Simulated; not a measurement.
Ti$_{2}$NTe$_{2}$:
```xyz
5
Lattice="3.3028 0.0000 0.0000 -1.6514 2.8603 0.0000 0.0000 0.0000 39.0000" Properties=species:S:1:pos:R:3 pbc="T T F"
Te     0.0000     1.9069    16.4290
Ti     1.6514     0.9534    18.4817
N      0.0000     0.0000    19.5000
Ti     0.0000     1.9069    20.5183
Te     1.6514     0.9534    22.5710
```
The layer is periodic in x and y and isolated along z.

Relaxed with r²SCAN+D4.

Problem. Tabulate the total density of states from r²SCAN+D4 in a plane-wave PAW code.

Solution. States/eV per cell of 5 atoms, means over 0.25 eV bins, energy of the bin centre from the Fermi level.

```csv
E (eV),total
-7.85,0.00
-7.60,0.00
-7.35,0.00
-7.10,0.00
-6.85,0.18
-6.60,0.78
-6.35,1.45
-6.10,3.15
-5.85,3.48
-5.60,3.44
-5.35,3.37
-5.10,4.47
-4.85,7.27
-4.60,0.56
-4.35,4.77
-4.10,1.17
-3.85,1.18
-3.60,1.55
-3.35,2.33
-3.10,2.78
-2.85,4.84
-2.60,7.32
-2.35,1.69
-2.10,1.33
-1.85,1.40
-1.60,2.09
-1.35,2.04
-1.10,1.61
-0.85,1.66
-0.60,3.98
-0.35,4.12
-0.10,2.11
0.15,1.32
0.40,2.51
0.65,2.52
0.90,2.04
1.15,2.38
1.40,3.09
1.65,6.13
1.90,4.67
2.15,5.96
2.40,8.02
2.65,4.97
2.90,4.09
3.15,7.18
3.40,4.35
3.65,5.78
3.90,5.35
4.15,3.00
4.40,2.44
```

Space group P-3m1 (M2XT2 MXene (fcc sites)-type). The layer was typed in or built on a layer type; whether it exists free-standing was not checked. Symmetry was held in the r²SCAN+D4 relaxation; whether a distortion lowers the energy is not shown. The workflow began spin-polarised and lost its moments. Spin–orbit coupling is left out wherever it is not named.

Potentials: the later of the program's two PAW sets.
